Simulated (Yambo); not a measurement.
Material: SiC (space group P3m1, No. 156); a = b = 3.0765 Å, c = 12.5837 Å, α = β = 90.00°, γ = 120.00° (10 atoms in the cell). The geometry is that of Materials Project entry mp-568619, symmetrised and not relaxed again.

With PBEsol (pw.x of Quantum ESPRESSO, ONCV potentials, no spin-orbit coupling), the gap between the mesh's edge points (Γ → M) is 1.839 eV.

Q: By how much does one-shot G0W0 (Yambo; 6×6×1 Γ-centred k mesh, 191 bands and a 8 Ry block in the screening, 191 bands in G with the Bruneval-Gonze terminator, plasmon pole fitted at 27.2 eV) open this gap, and what gap results?

A: The correction is 0.824 eV, giving 2.663 eV, 1.4 times the PBEsol value. The mesh misses a band edge: along a dense path the PBEsol gap is 1.63 eV against 1.84 eV on the mesh. Convergence of the G0W0 settings was not tested. 

This is not the ordinary phase of the substance.
